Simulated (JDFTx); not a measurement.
CuTe(010) slab cut from bulk CuTe (space group Pmmn, indices of the conventional cell, lattice of the Materials Project entry mp-20826, not re-optimised): 8 atoms in 4 planes, a 1x1 cell of 23.69 Å² (|a| = 3.239, |b| = 7.313 Å), 6.0 Å between the outermost planes, Cu/Te outermost, slab composition Cu4Te4, cell height 22.0 Å, 6×4×1 k mesh, Fermi smearing 0.01 Ha, no spin polarisation. Whether this polymorph is the ambient one wasn't checked.

All numbers are PBE, GBRV ultrasoft potentials, plane waves to 20/100 Ha results from JDFTx (a modified build), not measurements. Vacuum. The outer atoms relax from bulk positions, keeping the cell's symmetry; the lattice is not PBE's own optimum in this code, and that strain can shift the moves by a few hundredths of an ångström. Input:

```
lattice \
  6.1206150478 0.0000000000 0.0000000000 \
  0.0000000000 13.8196238412 0.0000000000 \
  0.0000000000 0.0000000000 41.5739747418
coords-type Lattice
ion Cu 0.0000000000 0.4645900000 -0.1362586360 1
ion Cu 0.5000000000 0.5354100000 -0.0454195450 0
ion Cu 0.0000000000 0.4645900000 0.0454195450 0
ion Cu 0.5000000000 0.5354100000 0.1362586360 1
ion Te 0.5000000000 0.7617700000 -0.1362586360 1
ion Te 0.0000000000 0.2382300000 -0.0454195450 0
ion Te 0.5000000000 0.7617700000 0.0454195450 0
ion Te 0.0000000000 0.2382300000 0.1362586360 1
ion-species pseudo/cu_pbe_v1.2.upf
ion-species pseudo/te_pbe_v1.upf
elec-cutoff 20 100
elec-ex-corr gga-PBE
coulomb-interaction Slab 001
coulomb-truncation-embed 0 0 0
kpoint-folding 6 4 1
elec-smearing Fermi 0.01
lcao-params 10
elec-n-bands 66
electronic-scf nIterations 100 energyDiffThreshold 1e-07
ionic-minimize nIterations 10 energyDiffThreshold 1e-5 knormThreshold 4e-4
dump-name vac.$VAR
dump End State Ecomponents EigStats BandEigs Forces ElecDensity IonicPositions Fillings Kpoints Dtot
```

### Question
How far do the free atoms of the upper face move along the normal, and how much energy is released?

### Answer
Te (atom 8) 0.35 Å, Cu (atom 4) -0.13 Å (positive: outward). The free energy falls by 0.318 eV per cell, 107 mJ/m².
